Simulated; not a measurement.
ZnCu2SnS4 in space group I-4 (No. 82; Pearson symbol tI16) at seven volumes, DFT-LDA with PAW potentials, shape and atoms relaxed at each. One row is withheld.

| V (Å³/atom) | P (GPa) |
|---|---|
| 17.115 | ? |
| 17.679 | 6.32 |
| 18.243 | 2.90 |
| 18.807 | 0.00 |
| 19.372 | -2.44 |
| 19.936 | -4.46 |
| 20.500 | -6.17 |

Task: Fit the shown pressures and predict the withheld one.

Result: Third-order Birch–Murnaghan: P = (3/2)B₀(x^(7/2) − x^(5/2))[1 + (3/4)(B′ − 4)(x − 1)] with x = (V₀/V)^(2/3). Least squares on the six rows gives V₀ = 18.807 Å³/atom, B₀ = 88.09 GPa, B′ = 4.82. At V = 17.115, x = 1.0649 and P = 10.43 GPa. The run itself gave 10.41 GPa.

The LDA relaxation kept the symmetry of its start. The run is not spin-polarised. Scalar-relativistic: spin–orbit coupling is off unless named, which matters more the heavier the elements.

Potentials: the later of the program's two PAW sets.
